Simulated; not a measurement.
**Cm3Pb in the antiAuCu3 structure**

Computed with an electronic-structure code (plane waves, PAW, 420 eV cutoff): PBEsol, scalar-relativistic, collinear spin, Γ-centred 6×6×6 mesh, 0.05 eV Gaussian smearing; PAW files: the program's generated set soft_2.

```cif
data_structure
_symmetry_space_group_name_H-M 'Pm-3m'
_symmetry_Int_Tables_number 221
_cell_length_a 4.7862
_cell_length_b 4.7862
_cell_length_c 4.7862
_cell_angle_alpha 90.000
_cell_angle_beta 90.000
_cell_angle_gamma 90.000
_cell_volume 109.64
loop_
_atom_site_label
_atom_site_type_symbol
_atom_site_symmetry_multiplicity
_atom_site_Wyckoff_symbol
_atom_site_fract_x
_atom_site_fract_y
_atom_site_fract_z
_atom_site_occupancy
Cm1 Cm 3 c 0.00000 0.50000 0.50000 1
Pb1 Pb 1 a 0.00000 0.00000 0.00000 1
```

This is a trial structure made by placing the elements on a prototype's sites, so it needn't be the stable form.

Magnetic state: ferromagnetic, site spin moments Cm 6.92; Pb -0.07 μB.

Q: Which orbitals carry the states at the Fermi level, and how many states are there?

A: Within 0.1 eV of it: Cm 6d 55 %, Cm 5f 36 % (shares among the projected shells; no valence p shell of Cm is among them). The density of states at the Fermi level is about 6.5 states/eV per cell, averaged over 0.3 eV.

Density of states (tetrahedra, averaged over 0.4 eV; states/eV per cell of 4 atoms; energy in eV from the Fermi level; projections on Löwdin-orthogonalised atomic orbitals, summed over sites):

```csv
E,total,Cm 5f up,Cm 5f down,Cm 6d up,Cm 6d down,Pb 6p
-4.85,0.0,0.0,0.0,0.0,0.0,0.0
-4.45,0.5,0.0,0.0,0.1,0.0,0.1
-4.05,1.5,0.1,0.0,0.4,0.0,0.3
-3.65,1.0,0.1,0.0,0.1,0.1,0.3
-3.25,18.5,15.3,0.0,1.0,0.4,0.9
-2.85,33.1,31.5,0.0,0.8,0.1,0.3
-2.45,5.5,3.8,0.0,0.4,0.4,0.6
-2.05,2.2,0.2,0.0,0.4,0.6,0.6
-1.65,4.3,0.4,0.1,1.6,0.8,1.1
-1.25,4.1,0.2,0.3,1.1,1.2,1.0
-0.85,2.7,0.1,0.3,1.0,0.7,0.4
-0.45,3.3,0.1,0.2,1.8,0.5,0.3
-0.05,5.7,0.1,1.8,1.3,1.9,0.2
0.35,11.5,0.1,8.3,1.1,1.5,0.2
0.75,20.9,0.1,17.8,1.4,1.0,0.3
1.15,21.8,0.1,17.7,2.6,0.6,0.3
1.55,4.4,0.0,2.4,0.8,1.0,0.1
1.95,3.1,0.0,1.0,0.4,1.1,0.1
2.35,4.9,0.0,0.8,1.4,1.7,0.3
2.75,4.4,0.0,0.5,1.4,1.8,0.1
3.15,3.5,0.0,0.1,2.1,0.6,0.1
3.55,4.8,0.0,0.2,2.5,1.0,0.1
3.95,3.8,0.0,0.1,1.7,1.2,0.1
4.35,4.6,0.0,0.1,1.9,1.7,0.1
4.75,4.5,0.0,0.1,0.8,2.4,0.2
5.15,3.6,0.0,0.1,0.7,2.0,0.2
5.55,3.5,0.0,0.1,0.7,1.9,0.2
5.95,3.5,0.0,0.0,1.0,1.0,0.6
```

Without a U the 5f levels of Cm lie too near the Fermi level, so their share of the states there, and what hangs on it, is overstated. No spin–orbit coupling, a notable omission for heavy elements. The run wasn't fully tested for a lower electronic state. The program found that the saved state from which it went on wasn't the lowest. Site moments are of spin, integrated over atomic spheres. Only parallel moments were tried, so the real magnetic order may be another.

Run time: the run behind this (4 atoms in its input, 2 SCF iterations) needed 19 s on 4 threads (processor not recorded). The program was a development build.
